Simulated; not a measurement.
AlB2 in space group P6/mmm (No. 191; Al on 1a, B on 2d), DFT-r²SCAN with PAW potentials, all energies at zero smearing, with the estimated change up to a 700 eV cutoff added, with one set of potentials and settings (totals compare only within such a set). Cell of 3 atoms (1 Al, 2 B): -853.656 eV.

| element | reference phase | E (eV/atom) |
|---|---|---|
| Al | Fm-3m, 1 atoms in the cell | -540.4106 |
| B | R-3m, 12 atoms in the cell | -156.5545 |

Formation energy per atom, worked out: (-853.656 − 1×(-540.4106) − 2×(-156.5545))/3 = -0.046 eV/atom (-4 kJ per mol of atoms), at 0 K, without zero-point energy or fitted corrections.

The r²SCAN relaxation kept the symmetry of its start. The references are the lowest solids computed at this level, not always the standard phases.

Potentials: the earlier of the program's two PAW sets. The files were generated under PBE; for other functionals the program regenerates the frozen cores, and for LDA and PBEsol the local potential too.
